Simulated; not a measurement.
CuRhO2:
```yaml
crystal:
  lattice:
    - [1.53562, 0.88659, 5.63830]
    - [-1.53562, 0.88659, 5.63830]
    - [0.00000, -1.77318, 5.63830]
  atoms:
    - { symbol: Cu, position: [0.00000, 0.00000, 0.00000] }
    - { symbol: Rh, position: [0.50000, 0.50000, 0.50000] }
    - { symbol: O, position: [0.89235, 0.89235, 0.89235] }
    - { symbol: O, position: [0.10765, 0.10765, 0.10765] }
```

Relaxed with PBEsol. Special points in fractions of this cell's reciprocal vectors: Γ (0.000, 0.000, 0.000); T (0.500, 0.500, 0.500); H2 (0.817, 0.183, 0.500); H0 (0.500, -0.183, 0.183); L (0.500, 0.000, 0.000); S0 (0.342, -0.342, 0.000); S2 (0.658, 0.000, 0.342); F (0.500, 0.000, 0.500).

Task: List the band energies nearest the valence-band maximum at these points for the unnamed program at the PBEsol with spin–orbit coupling level (PAW).

Result: In eV from the valence-band maximum; about four levels below and three above (degenerate sets whole), none deeper than 8.9 eV; points with the same levels are listed once.

| k | below | above |
|---|---|---|
| Γ | -1.61 -1.61 -0.75 -0.75 | 2.11 2.11 2.85 2.85 |
| T | -1.13 -1.13 -0.26 -0.26 | 2.54 2.54 2.64 2.64 |
| H2 | -0.53 -0.53 -0.01 -0.01 | 1.96 1.96 2.00 2.00 |
| L | -0.65 -0.65 -0.58 -0.58 | 1.96 1.96 2.49 2.49 |
| S0 | -0.50 -0.50 -0.02 -0.02 | 1.92 1.92 2.00 2.00 |
| F | -0.77 -0.77 -0.24 -0.24 | 1.77 1.77 2.78 2.78 2.79 2.79 |

Space group R-3m. The first step of the workflow began from a Materials Project structure, measured or hypothetical; the Crystallography Open Database files this formula in space group No. 166, but the cells were not matched. Its standing as an ambient phase is unchecked. Symmetry was held in the PBEsol relaxation; its stability against distortions is not shown here. No spin polarisation was allowed. No Hubbard U is applied.

Potentials: the later of the program's two PAW sets.
